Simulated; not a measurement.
Consider the following.

TiCdO3:
```yaml
crystal:
  lattice:
    - [2.61562, 1.51013, 4.93377]
    - [-2.61562, 1.51013, 4.93377]
    - [0.00000, -3.02026, 4.93377]
  atoms:
    - { symbol: Ti, position: [0.85042, 0.85042, 0.85042] }
    - { symbol: Ti, position: [0.14958, 0.14958, 0.14958] }
    - { symbol: Cd, position: [0.63657, 0.63657, 0.63657] }
    - { symbol: Cd, position: [0.36343, 0.36343, 0.36343] }
    - { symbol: O, position: [0.80343, 0.43772, 0.03636] }
    - { symbol: O, position: [0.19657, 0.56228, 0.96364] }
    - { symbol: O, position: [0.03636, 0.80343, 0.43772] }
    - { symbol: O, position: [0.96364, 0.19657, 0.56228] }
    - { symbol: O, position: [0.43772, 0.03636, 0.80343] }
    - { symbol: O, position: [0.56228, 0.96364, 0.19657] }
```

This is the PBEsol-relaxed structure. x, y and z are the axes in which the lattice vectors are written.

Question: All from PBEsol in a plane-wave PAW code, unless another level is named. Estimate the formation energy from the elements (no fitted shifts).

Answer: -2.30 eV/atom.

Question: Next, the smallest direct gap on the standard path?

Answer: 3.13 eV.

Question: What about the gap with spin–orbit coupling?

Answer: 3.02 eV.

Question: Next, the conduction-band minimum?

Answer: off the standard path, at k = (-0.125, -0.094, 0.156).

Question: Predict the weight of the valence-edge state by species (Voronoi cells).

Answer: O 87 %, Cd 9 %, Ti 4 %.

Space group R-3. The first step of the workflow began from a Materials Project structure, measured or hypothetical; the Crystallography Open Database files this formula in space group No. 148, but the cells were not matched. Its standing as an ambient phase is unchecked. The PBEsol relaxation kept the symmetry of its start; whether a distortion lowers the energy is not shown. No spin polarisation was allowed. The references are the lowest solids computed at this level, not always the standard phases (solids in place of the gases). Scalar-relativistic: spin–orbit coupling is off unless named, which matters more the heavier the elements.

Potentials: the later of the program's two PAW sets.
